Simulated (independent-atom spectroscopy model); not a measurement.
# Photoelectron survey of GdSi₂Ag₂

Material: GdSi₂Ag₂, density 7.725 g/cm³ (from a cell in the Crystallography Open Database). Simulated without chemical shifts from Dirac-Slater cross sections, dipole angular factors and TPP-2M paths; analyser transmission is flat. The TPP-2M gap parameter is set to 0, which shortens the paths if the solid is an insulator. At this photon energy non-dipole terms are ignored and TPP-2M is extrapolated. Listed are full shells bound by more than 14 eV, with kinetic energy above 150 eV and area above 1 % of the strongest (a doublet is listed only if both partners pass the cuts on binding and kinetic energy, and then whole if its stronger partner passes 1 %); Auger lines and the 2s levels of N, O and F are left out, and shallow levels are bands in real solids.

Input settings:

```yaml
task: "xps"
elements: ["Gd", "Si", "Ag"]
counts: [1, 2, 2]
density: 7.725   # g/cm^3
photon_energy: 5414.7   # eV
source_analyser_angle: 54.7   # deg
valence_electrons: 39
tpp_gap_parameter: 0.0   # eV
```

Conditions: photon energy 5414.7 eV, 54.7° between source and analyser.

```tsv
binding energy (eV)	assignment	relative intensity
20.0	Gd 5p	2.2
58.3	Ag 4p3/2	4.9
63.7	Ag 4p1/2	2.8
97.0	Ag 4s	3.8
142.6	Gd 4d	10.7
149.7	Si 2s	2.5
271.0	Gd 4p3/2	9.7
286.0	Gd 4p1/2	5.4
368.3	Ag 3d5/2	9.5
374.0	Ag 3d3/2	6.8
378.6	Gd 4s	5.0
573.0	Ag 3p3/2	28.0
603.8	Ag 3p1/2	15.5
719.0	Ag 3s	17.5
1189.6	Gd 3d5/2	28.6
1221.9	Gd 3d3/2	20.7
1544.0	Gd 3p3/2	35.7
1688.0	Gd 3p1/2	18.9
1839.0	Si 1s	30.0
1881.0	Gd 3s	14.6
3351.0	Ag 2p3/2	100.0
3524.0	Ag 2p1/2	52.0
3806.0	Ag 2s	35.5
```

Problem. How do the shares of the listed intensity compare with the atomic fractions?

Solution. Ag: 60.0 % of the intensity, 40.0 % of the atoms; Gd: 32.9 % of the intensity, 20.0 % of the atoms; Si: 7.1 % of the intensity, 40.0 % of the atoms. Subshell cross sections and mean free paths differ from peak to peak.
